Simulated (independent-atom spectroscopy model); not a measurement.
# X-ray reflectivity of WS₂ / Al₂O₃ / HfO₂ / Rh / SrTiO₃

Simulated: specular X-ray reflectivity by Parratt recursion with Névot-Croce roughness and Henke factors; no beam divergence or background; θ is the grazing angle of incidence, not 2θ. Photon energy 8047.8 eV; layers from the top.

| layer | density (g/cm³) | thickness (nm) | roughness of its top (nm) |
| --- | --- | --- | --- |
| WS₂ | 6.84 | 36.4 | 0.18 |
| Al₂O₃ | 3.88 | 43.6 | 0.59 |
| HfO₂ | 8.24 | 28.6 | 0.26 |
| Rh | 10.82 | 55.3 | 0.38 |
| SrTiO₃ | 5.12 | substrate | 0.51 |

(θ (°), log₁₀ R): (0.060, -0.01), (0.070, -0.01), (0.080, -0.01), (0.090, -0.02), (0.100, -0.02), (0.110, -0.02), (0.120, -0.02), (0.130, -0.02), (0.140, -0.03), (0.150, -0.03), (0.160, -0.03), (0.170, -0.03), (0.180, -0.04), (0.190, -0.04), (0.200, -0.04), (0.210, -0.05), (0.220, -0.05), (0.230, -0.05), (0.240, -0.06), (0.250, -0.06), (0.260, -0.07), (0.270, -0.07), (0.280, -0.08), (0.290, -0.09), (0.300, -0.10), (0.310, -0.12), (0.320, -0.15), (0.330, -0.18), (0.340, -0.26), (0.350, -0.44), (0.360, -0.49), (0.370, -0.98), (0.380, -0.64), (0.390, -0.69), (0.400, -1.04), (0.410, -1.10), (0.420, -0.91), (0.430, -1.90), (0.440, -1.10), (0.450, -1.47)

The reflectivity stays below one half from 0.35° on. Away from its ends the grid shows 3 minima deeper than 0.02 in log₁₀ R, and log₁₀ R is -1.5 at 0.45°. Above the critical angle this step would barely resolve the fastest fringes.
